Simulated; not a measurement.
# Ba₃MoN₃ — Mo-95 NMR of the central transition

Cell: a Materials Project structure (computed, not necessarily an observed phase), atoms as given.

Space group P6_3/m (No. 176); a = 8.5024, c = 5.6347 Å, γ = 120.00°.

| site | Wyckoff | site symmetry | x | y | z |
| --- | --- | --- | --- | --- | --- |
| Ba | 6h | m.. | 0.9112 | 0.6413 | 0.2500 |
| Mo | 2c | -6.. | 0.6667 | 0.3333 | 0.7500 |
| N | 6h | m.. | 0.8745 | 0.5618 | 0.7500 |

One atom of each set is listed.

Level of theory: DFT, PBE, plane waves and PAW, scalar-relativistic, collinear spin, 420 eV cutoff, Γ-centred 4×4×5 k-points, Fermi–Dirac smearing 0.02 eV. Start moments as typed (μB): 2 on each Mo, none on the rest.

Mo-95 has I = 5/2 and Q = -22.00 mb (Pyykkö 2018); at 9.4 T its Larmor frequency is ν₀ = 26.2 MHz (from the bare nuclear moment; shielding lowers the observed one by a per cent or two). Only the quadrupole interaction is simulated: positions count from each site's isotropic chemical shift, and shift anisotropy, dipolar and J coupling are left out.

Simulated pattern of one Mo site (static powder, Gaussian broadening 6 kHz):

```tsv
offset (kHz)	height
-184.5	0
-176.9	1
-169.3	66
-161.8	100
-154.2	60
-146.6	48
-139.0	41
-131.4	36
-123.8	34
-116.3	32
-108.7	30
-101.1	28
-93.5	28
-85.9	26
-78.3	26
-70.7	25
-63.2	25
-55.6	24
-48.0	24
-40.4	24
-32.8	23
-25.2	24
-17.7	23
-10.1	24
-2.5	23
5.1	18
12.7	19
20.3	19
27.9	20
35.4	21
43.0	22
50.6	24
58.2	26
65.8	29
73.4	33
80.9	42
88.5	71
96.1	47
103.7	0
111.3	0
```

(1) Which |C_Q| and η does the pattern imply?

## Answers

(1) The pattern spans 262 kHz before broadening and its centre of gravity is at -50.2 kHz, which fixes P_Q; the places of the horns and steps fix η. That gives P_Q = 14.8 MHz, |C_Q| = 14.8 MHz and η = 0.00. The sign of C_Q can't be read from the pattern.

An axis of threefold or higher order runs through Mo, so V_zz lies along it and η is zero.

The largest force is 0.3 eV/Å, so the atoms aren't at the calculated equilibrium and relaxing them would move these values. Without spin–orbit coupling (the program notes it for Mo) the gradients can shift by some per cent, and by up to a factor of two, as the program warns. With a gap of 0.3 eV on this mesh, the gradients can still move by some per cent as the k-mesh gets denser. The start moments die out, and the run ends without spin.

The run behind this (14 atoms in its input) needed 2 min (wall time) on one thread of Arm Neoverse V2, with a peak memory of 1 GiB. The command was `dft run input.yaml --threads 1 --pin off --max-ram 3072MiB --backend cpu --events-out ev --progress --plain --runs-dir out`. The host was shared with other jobs. The program was a development build.
